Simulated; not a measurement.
A run. Input:

Input:
```yaml
crystal:
  lattice:
    - [6.6804195744, 0.0, 0.0]
    - [-3.3402097872, 5.7854130594, 0.0]
    - [0.0, 0.0, 3.6966727682]
  atoms:
    - { symbol: Zr, position: [0.4146502243, 0.4146502243, 0.5] }
    - { symbol: Zr, position: [0.0, 0.5853497757, 0.5] }
    - { symbol: Zr, position: [0.5853497757, 0.0, 0.5] }
    - { symbol: Si, position: [0.0, 0.0, 0.5] }
    - { symbol: Si, position: [0.6666666667, 0.3333333333, 0.0] }
    - { symbol: Si, position: [0.3333333333, 0.6666666667, 0.0] }
    - { symbol: Ru, position: [0.0, 0.2439441908, 0.0] }
    - { symbol: Ru, position: [0.2439441908, 0.0, 0.0] }
    - { symbol: Ru, position: [0.7560558092, 0.7560558092, 0.0] }
kpoints:
  mp_grid: { grid: [7, 7, 11] }
hamiltonian:
  xc: r2scan
  pseudopotentials: { paw: { folder: ./paw }, kind: paw }
scf:
  occupations: { method: gaussian, width: 0.05 }
relax:
  f_tol: 0.01
  max_steps: 60
  cell: { stress_tol: 0.015 }
output: { eigenvalues: true }
```

Output (shortened):

```
Pseudopotential: Zr, paw, valence charge 12
Pseudopotential: Si, paw, valence charge 4
Pseudopotential: Ru, paw, valence charge 16
Functional definition: r2SCAN
Crystal: 9 atoms, lattice volume = 142.873 Å³
Basis set: ecut = 500 eV, 3589 PW (Γ), exchange–correlation on 200×200×108 points (64 copies of the dense FFT grid, shifted against one another)
Bands: 58, of which v1, the nominal top of the filled ones, is band 48 counted from 1 (47 counted from 0)
Symmetry: 12 space group operations
Space group: P-62m (ITA 189), of the structure as read, at distance tolerance 5.2e-5 Å
k-points: 48 of 539 (time reversal used)
SCF iter   1: F=—  HF=-32201.467308 eV  |F-HF|=—  |Δ(HF+E_count)|=         —  Δρ=2.28e-1  dr2=1.74e2  dr2_τ=5.57e0  ethr=3.10e-3  ⟨swp⟩=6.7  Hψ=10665  notcnv=0
preconditioner: auto → Kerker (q_TF=auto, 2.553 Å⁻¹)
SCF iter   2: F=—  HF=-32184.881612 eV  |F-HF|=—  |Δ(HF+E_count)|=    1.66e1  Δρ=9.28e-2  dr2=2.03e1  dr2_τ=9.63e0  ethr=3.10e-3  ⟨swp⟩=4.1  Hψ=7582  notcnv=0  defer=110
SCF iter   3: F=—  HF=-32183.603213 eV  |F-HF|=—  |Δ(HF+E_count)|=    1.28e0  Δρ=2.59e-2  dr2=1.39e0  dr2_τ=2.30e-2  ethr=3.10e-3  ⟨swp⟩=3.1  Hψ=5918  notcnv=0  defer=124
SCF iter   4: F=—  HF=-32183.568521 eV  |F-HF|=—  |Δ(HF+E_count)|=   3.47e-2  Δρ=1.01e-2  dr2=3.50e-1  dr2_τ=7.60e-2  ethr=1.45e-3  ⟨swp⟩=3.0  Hψ=4955  notcnv=0  defer=124
SCF iter   5: F=—  HF=-32183.538765 eV  |F-HF|=—  |Δ(HF+E_count)|=   2.98e-2  Δρ=4.81e-3  dr2=8.19e-2  dr2_τ=2.80e-3  ethr=3.65e-4  ⟨swp⟩=2.1  Hψ=3163  notcnv=0  defer=125
SCF iter   6: F=—  HF=-32183.528077 eV  |F-HF|=—  |Δ(HF+E_count)|=   1.07e-2  Δρ=7.94e-4  dr2=1.89e-3  dr2_τ=1.35e-4  ethr=8.54e-5  ⟨swp⟩=2.1  Hψ=3810  notcnv=0  defer=125
SCF iter   7: F=—  HF=-32183.528042 eV  |F-HF|=—  |Δ(HF+E_count)|=   3.43e-5  Δρ=1.90e-4  dr2=7.31e-5  dr2_τ=1.14e-5  ethr=1.96e-6  ⟨swp⟩=2.1  Hψ=3989  notcnv=0  defer=125
SCF iter   8: F=—  HF=-32183.528092 eV  |F-HF|=—  |Δ(HF+E_count)|=   5.00e-5  Δρ=5.22e-5  dr2=5.21e-6  dr2_τ=5.57e-7  ethr=7.62e-8  ⟨swp⟩=2.0  Hψ=4666  notcnv=0  defer=125
SCF iter  10: F=-32183.528094 eV  HF=-32183.528094 eV  |F-HF|=1.82e-9  |Δ(HF+E_count)|=   9.99e-8  Δρ=3.02e-6  dr2=1.32e-8  dr2_τ=1.01e-9  ethr=1.04e-10  ⟨swp⟩=12.4  Hψ=13009  notcnv=0
SCF 1 converged in 10 iterations: F = -32183.528094 eV  dr2 = 1.32e-8
relax step   1: F+E_penalty+E_count = -32183.52809363 eV  Δ(F+E_penalty+E_count) = +0.000e0 eV  max|allowed force component| = 4.213e-2 eV/Å  Δτ_max = 0.0000 Å  P = +0.028 GPa  Ω = 142.873 Å³  (10 SCF iters, dr2 threshold 1.00e-7 eV, accepted)
Crystal: 9 atoms, lattice volume = 142.937 Å³
iter 1 solved again at ethr=2.53e-6 eV; its pass at ethr=3.10e-3 eV (dr2=2.43e-3 eV) is discarded
SCF iter   1: F=—  HF=-32183.518498 eV  |F-HF|=—  |Δ(HF+E_count)|=         —  Δρ=8.45e-4  dr2=2.32e-3  dr2_τ=1.64e-2  ethr=2.53e-6  ⟨swp⟩=2.1  Hψ=10497  notcnv=0
preconditioner: auto → Kerker (q_TF=auto, 2.553 Å⁻¹)
SCF iter   2: F=—  HF=-32183.527757 eV  |F-HF|=—  |Δ(HF+E_count)|=   9.26e-3  Δρ=5.29e-4  dr2=8.00e-4  dr2_τ=1.15e-5  ethr=2.42e-6  ⟨swp⟩=2.0  Hψ=4936  notcnv=0
SCF iter   3: F=—  HF=-32183.527653 eV  |F-HF|=—  |Δ(HF+E_count)|=   1.03e-4  Δρ=1.17e-4  dr2=3.91e-5  dr2_τ=3.68e-6  ethr=8.33e-7  ⟨swp⟩=2.0  Hψ=3878  notcnv=0
SCF iter   4: F=—  HF=-32183.527704 eV  |F-HF|=—  |Δ(HF+E_count)|=   5.09e-5  Δρ=7.76e-5  dr2=7.80e-6  dr2_τ=8.06e-7  ethr=4.07e-8  ⟨swp⟩=2.0  Hψ=3544  notcnv=0
SCF iter   5: F=—  HF=-32183.527705 eV  |F-HF|=—  |Δ(HF+E_count)|=   8.67e-7  Δρ=4.96e-5  dr2=5.95e-6  dr2_τ=5.97e-7  ethr=8.12e-9  ⟨swp⟩=2.0  Hψ=3807  notcnv=0
SCF iter   6: F=—  HF=-32183.527705 eV  |F-HF|=—  |Δ(HF+E_count)|=   1.30e-7  Δρ=1.34e-5  dr2=2.46e-7  dr2_τ=1.36e-8  ethr=6.19e-9  ⟨swp⟩=2.5  Hψ=3709  notcnv=0
SCF iter   7: F=-32183.527705 eV  HF=-32183.527705 eV  |F-HF|=2.56e-9  |Δ(HF+E_count)|=   1.04e-7  Δρ=2.79e-6  dr2=1.23e-8  dr2_τ=6.00e-10  ethr=1.16e-10  ⟨swp⟩=4.9  Hψ=10387  notcnv=0
SCF 2 converged in 7 iterations: F = -32183.527705 eV  dr2 = 1.23e-8
relax step   2: F+E_penalty+E_count = -32183.52770505 eV  Δ(F+E_penalty+E_count) = +3.886e-4 eV  max|allowed force component| = 6.236e-2 eV/Å  Δτ_max = 0.0104 Å  P = -0.081 GPa  Ω = 142.937 Å³  energy of the carried Pulay correction = -3.074e-5 eV  (7 SCF …
Crystal: 9 atoms, lattice volume = 142.889 Å³
iter 1 solved again at ethr=8.86e-7 eV; its pass at ethr=3.10e-3 eV (dr2=8.51e-4 eV) is discarded
SCF iter   1: F=—  HF=-32183.525022 eV  |F-HF|=—  |Δ(HF+E_count)|=         —  Δρ=5.04e-4  dr2=8.08e-4  dr2_τ=5.87e-3  ethr=8.86e-7  ⟨swp⟩=2.1  Hψ=10478  notcnv=0
preconditioner: auto → Kerker (q_TF=auto, 2.553 Å⁻¹)
SCF iter   2: F=—  HF=-32183.528371 eV  |F-HF|=—  |Δ(HF+E_count)|=   3.35e-3  Δρ=3.18e-4  dr2=2.81e-4  dr2_τ=3.96e-6  ethr=8.42e-7  ⟨swp⟩=2.0  Hψ=4937  notcnv=0
SCF iter   3: F=—  HF=-32183.528336 eV  |F-HF|=—  |Δ(HF+E_count)|=   3.50e-5  Δρ=6.99e-5  dr2=1.29e-5  dr2_τ=1.10e-6  ethr=2.93e-7  ⟨swp⟩=2.0  Hψ=3888  notcnv=0
SCF iter   4: F=—  HF=-32183.528337 eV  |F-HF|=—  |Δ(HF+E_count)|=   1.14e-6  Δρ=4.62e-5  dr2=2.78e-6  dr2_τ=3.06e-7  ethr=1.34e-8  ⟨swp⟩=2.0  Hψ=3635  notcnv=0
SCF iter   5: F=—  HF=-32183.528390 eV  |F-HF|=—  |Δ(HF+E_count)|=   5.27e-5  Δρ=2.97e-5  dr2=2.07e-6  dr2_τ=2.04e-7  ethr=2.89e-9  ⟨swp⟩=2.0  Hψ=3798  notcnv=0
SCF iter   6: F=—  HF=-32183.528390 eV  |F-HF|=—  |Δ(HF+E_count)|=   2.57e-8  Δρ=8.28e-6  dr2=8.91e-8  dr2_τ=5.40e-9  ethr=2.16e-9  ⟨swp⟩=2.5  Hψ=3756  notcnv=0
SCF iter   7: F=—  HF=-32183.528390 eV  |F-HF|=—  |Δ(HF+E_count)|=   4.12e-8  Δρ=1.72e-6  dr2=4.98e-9  dr2_τ=2.37e-10  ethr=9.28e-11  ⟨swp⟩=2.0  Hψ=4318  notcnv=0
SCF iter   8: F=—  HF=-32183.528390 eV  |F-HF|=—  |Δ(HF+E_count)|=   1.99e-9  Δρ=3.27e-7  dr2=1.36e-10  dr2_τ=9.45e-12  ethr=5.19e-12  ⟨swp⟩=2.0  Hψ=4365  notcnv=0
SCF iter  10: F=-32183.528390 eV  HF=-32183.528390 eV  |F-HF|=7.28e-12  |Δ(HF+E_count)|=  7.28e-12  Δρ=1.99e-8  dr2=5.77e-13  dr2_τ=1.14e-13  ethr=1.00e-12  ⟨swp⟩=5.0  Hψ=11925  notcnv=0
SCF 3 converged in 10 iterations: F = -32183.528390 eV  dr2 = 5.77e-13
relax step   3: F+E_penalty+E_count = -32183.52838989 eV  Δ(F+E_penalty+E_count) = -2.963e-4 eV  max|allowed force component| = 1.084e-3 eV/Å  Δτ_max = 0.0042 Å  P = -0.003 GPa  Ω = 142.889 Å³  energy of the carried Pulay correction = -7.546e-6 eV  (10 SCF iters, accepted)
Crystal: 9 atoms, lattice volume = 142.889 Å³
iter 1 solved again at ethr=5.84e-7 eV; its pass at ethr=3.10e-3 eV (dr2=5.61e-4 eV) is discarded
SCF iter   1: F=—  HF=-32183.528349 eV  |F-HF|=—  |Δ(HF+E_count)|=         —  Δρ=1.33e-6  dr2=6.65e-10  dr2_τ=1.83e-9  ethr=5.84e-7  ⟨swp⟩=3.0  Hψ=17040  notcnv=0
preconditioner: auto → Kerker (q_TF=auto, 2.553 Å⁻¹)
SCF iter   2: F=—  HF=-32183.528397 eV  |F-HF|=—  |Δ(HF+E_count)|=   4.83e-5  Δρ=6.54e-7  dr2=3.29e-10  dr2_τ=6.86e-10  ethr=1.00e-12  ⟨swp⟩=4.0  Hψ=9387  notcnv=0
SCF iter   3: F=—  HF=-32183.528397 eV  |F-HF|=—  |Δ(HF+E_count)|=  4.73e-11  Δρ=4.16e-7  dr2=4.61e-11  dr2_τ=7.28e-11  ethr=1.00e-12  ⟨swp⟩=1.0  Hψ=2784  notcnv=0
SCF iter   4: F=—  HF=-32183.528397 eV  |F-HF|=—  |Δ(HF+E_count)|=  5.82e-11  Δρ=2.27e-7  dr2=1.82e-11  dr2_τ=1.30e-11  ethr=1.00e-12  ⟨swp⟩=1.0  Hψ=2784  notcnv=0
SCF iter   5: F=-32183.528397 eV  HF=-32183.528397 eV  |F-HF|=3.64e-12  |Δ(HF+E_count)|=  1.46e-11  Δρ=3.11e-8  dr2=8.44e-13  dr2_τ=5.26e-13  ethr=1.00e-12  ⟨swp⟩=5.9  Hψ=11628  notcnv=0
SCF 4 converged in 5 iterations: F = -32183.528397 eV  dr2 = 8.44e-13
relax step   4: F+E_penalty+E_count = -32183.52839692 eV  Δ(F+E_penalty+E_count) = -7.028e-6 eV  max|allowed force component| = 1.082e-3 eV/Å  Δτ_max = 0.0000 Å  P = -0.003 GPa  Ω = 142.889 Å³  stress off target by 6.90e-3 GPa  SCF on the basis re-selected at …
basis re-selected at this cell: Δ(F+E_penalty+E_count) = -7.028e-6 eV, ΔP =  0.000 GPa vs the last step
the relaxation is at rest under the 12 symmetry operations that the run kept from its start: a minimum is not shown …
SCF converged after 5 iterations
Stability not checked: this state was not tested for a lower state beside it, because too few of the mixer's solves of this state at the end of the SCF gave a …
Free energy (F): -32183.528397 eV
Harris-Foulkes:  -32183.528397 eV  (|F-HF|=3.64e-12)
Internal energy: -32183.522678 eV  (E = F + TS)
E sigma→0 (E₀):  -32183.525538 eV
Entropy (-TS):   -0.005719 eV (-0.635 meV/atom)
Fermi energy:    16.634294 eV
--- Per-component energies (eV) ---
  E_band       = -629.877566
  E_kinetic    = 2462.540556
  E_local      = -7178.422068  (includes V_loc(G=0)·N_el)
  E_nonlocal   = 1527.842854
  E_hartree    = 2566.067293
  E_xc         = -1102.727457
  E_vxc        = -1489.429365  (∫ρ·V_xc dr)
  E_paw        = -21060.543415  (= ΣΔE_a)
  E_vpaw       = -1179.459515  (= ΣTr[D̂ρ^β])
  E_aug_tail   = 0.001890  (compensation charges beyond the density's cutoff)
  E_vtau       = 94.913519  (kinetic-family band-sum trace: ∫τ·v_τ [+ j·A + Jᵃ·Aᵃ] dr)
  E_ewald      = -9396.625951
  E_core_change = -1.656381  (= ΣΔE_core)
  E_smearing   = -0.005719  (= −TS)
  E_closure    =  0.000000  (closes the sum)
  Σ components = -32183.528397   (vs F -32183.528397, Δ=0.00e0)
  [band-id]    e_kinetic+e_local+e_nonlocal+2·e_hartree+e_vxc+e_vpaw+e_augmentation_tail+e_vtau = -629.877543   (vs E_band -629.877566, Δ=2.26e-5)
--- Forces (eV/Å), atoms counted from 1 ---
  atom   1  Zr    -0.00023940    -0.00041466     0.00000000
  atom   2  Zr    -0.00023940     0.00041466     0.00000000
  atom   3  Zr     0.00047881     0.00000000     0.00000000
  atom   4  Si     0.00000000     0.00000000     0.00000000
  atom   5  Si     0.00000000     0.00000000     0.00000000
  atom   6  Si     0.00000000     0.00000000     0.00000000
  atom   7  Ru     0.00054103    -0.00093710     0.00000000
  atom   8  Ru    -0.00108207     0.00000000     0.00000000
  atom   9  Ru     0.00054103     0.00093710     0.00000000
  max |Σ_I F_I| component: 1.40e-16 eV/Å
--- Stress (GPa, compression-positive) ---
       -0.000920       0.000000       0.000000
        0.000000      -0.000920       0.000000
        0.000000       0.000000      -0.006900
  P = ⅓ Tr σ = -0.0029 GPa (-0.029 kbar)
--- Band table (eV; the first three rows and the last of 48) ---
  k-point 0: bands = ["-58.0867", "-58.0596", "-58.0596", "-34.0240", "-33.9960", "-33.9960", "-27.5709", "-27.3959", "-27.3959", "-27.2700", "-27.2700", "-27.2491", "-27.2355", "-27.2140", "-27.2140", "-11.5713", "-11.4475", "-11.4475", "-11.3368", …
  k-point 1: bands = ["-58.0866", "-58.0595", "-58.0595", "-34.0234", "-33.9951", "-33.9951", "-27.5707", "-27.3961", "-27.3961", "-27.2698", "-27.2698", "-27.2507", "-27.2353", "-27.2158", "-27.2158", "-11.5689", "-11.4455", "-11.4455", "-11.3520", …
  k-point 2: bands = ["-58.0864", "-58.0593", "-58.0593", "-34.0218", "-33.9929", "-33.9929", "-27.5701", "-27.3965", "-27.3965", "-27.2693", "-27.2693", "-27.2550", "-27.2349", "-27.2207", "-27.2207", "-11.5625", "-11.4403", "-11.4403", "-11.3927", …
  k-point 47: bands = ["-58.0858", "-58.0588", "-58.0588", "-34.0036", "-33.9980", "-33.9862", "-27.5675", "-27.3972", "-27.3965", "-27.2728", "-27.2702", "-27.2696", "-27.2347", "-27.2340", "-27.2321", "-11.4858", "-11.4727", "-11.4659", "-11.4502", …
--- Relaxed structure (3 steps of the walk, 2 accepted, 1 SCFs on fresh bases) ---
  F+E_penalty+E_count = -32183.52839692 eV   max|allowed force component| = 1.082e-3 eV/Å   (the final SCF, on the basis selected at the relaxed cell)
  cell:  # Å, volume = 142.8885 Å³
    - [6.681795507637182, 0.0, 0.0]
    - [-3.340897753818591, 5.786604652506539, 0.0]
    - [0.0, 0.0, 3.6955609563718053]
  atoms:
    - { symbol: Zr, position: [0.4152728413548051, 0.4152728413548051, 0.5] }
    - { symbol: Zr, position: [0.0, 0.584727158645195, 0.5] }
    - { symbol: Zr, position: [0.584727158645195, 0.0, 0.5] }
    - { symbol: Si, position: [0.0, 0.0, 0.5] }
    - { symbol: Si, position: [0.6666666666666667, 0.3333333333333333, 0.0] }
    - { symbol: Si, position: [0.33333333333333337, 0.6666666666666669, 0.0] }
    - { symbol: Ru, position: [1.3877787807814457e-17, 0.24389409996310343, 0.0] }
    - { symbol: Ru, position: [0.2438940999631034, 0.0, 0.0] }
    - { symbol: Ru, position: [0.7561059000368966, 0.7561059000368966, 0.0] }
```

Cost: roughly 6 core-minutes on shared cores.

The workflow started from a Materials Project entry (that database holds measured and hypothetical structures alike); the Crystallography Open Database files this formula in space group No. 189, but the cells were not matched. Whether it is the stable phase at ambient conditions was not checked. Symmetry was held in the r²SCAN relaxation; its stability against distortions is not shown here. No spin polarisation was allowed. Scalar-relativistic: spin–orbit coupling is off unless named, which matters more the heavier the elements.

Potentials: the earlier of the program's two PAW sets. The files were generated under PBE; for other functionals the program regenerates the frozen cores, and for LDA and PBEsol the local potential too.

The program is a plane-wave DFT code.
